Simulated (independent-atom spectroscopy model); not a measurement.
## Simulated characterisation of ScOF

Density 3.861 g/cm³ (from a cell in the Crystallography Open Database); formula mass 80.0 g/mol; mass fractions Sc 56.2 %, O 20.0 %, F 23.8 %.

**X-ray optical constants.** With n = 1 − δ + iβ, δ and β are computed by summing Henke factors over the formula unit; they are rough near edges. The attenuation length counts photoabsorption alone, and no critical angle is given where β exceeds 0.3 δ.

```tsv
hν (eV)	δ	β	attenuation length (μm)	critical angle (°)
91.84	4.775e-02	2.294e-02	0.0468	–
183.3	1.371e-02	3.849e-03	0.140	9.49
272	6.015e-03	1.162e-03	0.312	6.28
676.8	1.303e-03	6.052e-04	0.241	–
929.7	8.551e-04	2.738e-04	0.388	–
1140	5.881e-04	1.339e-04	0.646	1.96
1710	2.635e-04	3.095e-05	1.86	1.32
5600	2.413e-05	2.006e-06	8.78	0.398
6403.8	1.868e-05	1.226e-06	12.6	0.350
8047.8	1.191e-05	5.244e-07	23.4	0.280
9251.7	9.021e-06	3.093e-07	34.5	0.243
```

The total electron density is 1.10 per Å³.

**Electron-excited X-ray lines.** Simulated for a thin foil from relativistic binary-encounter-Bethe cross sections with tabulated yields, Coster-Kronig feeding and branching; no absorption or detector response. Only a fixed set of main lines is modelled (Kα, Kβ; from Sc Lℓ, Lη, Lα, Lβ1-4,6,15, Lγ1-3; from Gd Mα and Mβ, which are rough), and Siegbahn partners within 80 eV are merged at their weighted mean. Lines under 0.5 % are left out.

Conditions: 200 keV beam, spectrum up to 10 keV.

| energy (keV) | assignment | relative intensity |
| --- | --- | --- |
| 0.348 | Sc Lℓ | 9.6 |
| 0.353 | Sc Lη | 4.7 |
| 0.396 | Sc Lα1,2 | 10.5 |
| 0.400 | Sc Lβ1 | 5.3 |
| 0.468 | Sc Lβ3,4 | 2.9 |
| 0.525 | O Kα1,2 | 50.2 |
| 0.677 | F Kα1,2 | 56.8 |
| 4.089 | Sc Kα1,2 | 100.0 |
| 4.460 | Sc Kβ1,3 | 12.8 |

**Photoelectron survey.** Simulated survey. Each area is atoms × Dirac-Hartree-Slater cross section × dipole angular factor (unpolarised light) × TPP-2M mean free path, with flat transmission and tabulated elemental binding energies, so there are no chemical shifts. The TPP-2M gap parameter is set to 0, which shortens the paths if the solid is an insulator. Listed are full shells bound by more than 14 eV, with kinetic energy above 150 eV and area above 1 % of the strongest (a doublet is listed only if both partners pass the cuts on binding and kinetic energy, and then whole if its stronger partner passes 1 %); Auger lines and the 2s levels of N, O and F are left out, and shallow levels are bands in real solids.

Conditions: photon energy 1486.7 eV, 45° between source and analyser.

```
binding energy (eV)  assignment  relative intensity
               28.3       Sc 3p                19.7
               51.1       Sc 3s                11.2
              398.7    Sc 2p3/2               100.0
              403.6    Sc 2p1/2                51.4
              498.0       Sc 2s                60.2
              532.0        O 1s                57.9
              685.4        F 1s                77.2
```

**Core-loss edges.** Simulated for a thin specimen: atoms × partial cross section (first Born approximation, Dirac-Hartree-Slater continuum), single scattering, no white lines or giant resonances. Listed are K, p, d and f edges from 35 to 3200 eV; where a pair is split by more than 0.35 of the window only the lower edge is given, and overlap of windows is ignored.

Conditions: 80 keV beam, collection semi-angle 50 mrad, window 100 eV.

| edge (eV) | assignment | relative intensity | cross section (b) |
| --- | --- | --- | --- |
| 399 | Sc L2,3 | 100.0 | 18800 |
| 532 | O K | 17.1 | 3210 |
| 685 | F K | 10.0 | 1880 |
